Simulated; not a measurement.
The elements of this relaxed trial crystal are hidden behind letters.

```
lattice vectors (Å)
  -1.6458    1.6458    6.4994
   1.6458   -1.6458    6.4994
   1.6458    1.6458   -6.4994
fractional positions
X 0.6622 0.6622 0.0000
X 0.3378 0.3378 0.0000
Z 0.0000 0.0000 0.0000
```

These are results of an electronic-structure code, DFT PBE, scalar-relativistic, plane waves, PAW, not measurements. The final run on the 3-atom cell used 420 eV, a Γ-centred 16×16×16 mesh, 0.10 eV smearing and no spin polarisation.

- Space group: I4/mmm (No. 139)
- Conventional cell: a = 3.292 Å, c = 12.999 Å
- Volume per atom: 23.47 Å³
- Density: 4.83 g/cm³
- Energy over the elements: −0.32 eV/atom
- Gap on the 16×16×16 mesh of the 3-atom cell: 0 eV (a metal)

Energies are uncorrected and count from the elements' standard states at the same level.

Question: X is a d-block element of period 4 and Z is a p-block element of period 5. Which elements are they?

Answer: X = Sc, Z = In, so the formula is Sc2In. Density times volume gives a mean mass of 4.83 × 23.47/1.6605 = 68.3 u per atom, and this set has 68.2 u. Among the elements that the hints allow, noble gases aside, only these give it. Sc is surrounded by 4 In at 3.14 Å and 8 Sc at 3.26–3.29 Å; In is surrounded by 8 Sc at 3.14 Å and 4 In at 3.29 Å.

A later test with randomly moved atoms came back to the same energy, though modes that don't fit the test's cell weren't probed. Another cell of the same search, in P6_3/mmc, lies 65 meV/atom lower, so this cell isn't the stable form at this level.

Wall time of the runs, where recorded: PBE single point (3 atoms), 21 s; PBE cell relaxation (3 runs, 3 to 6 atoms), 19 s to 2.7 min each. They ran on one thread of Intel Xeon Platinum 8488C (Sapphire Rapids). Launch command: `dft run input.yaml --threads 1 --pin off --max-ram 2560MiB --backend cpu --events-out ev --progress --plain --runs-dir out`. Each time covers all that its run computed. The hosts were shared, so the times are rough. The program was a development build.
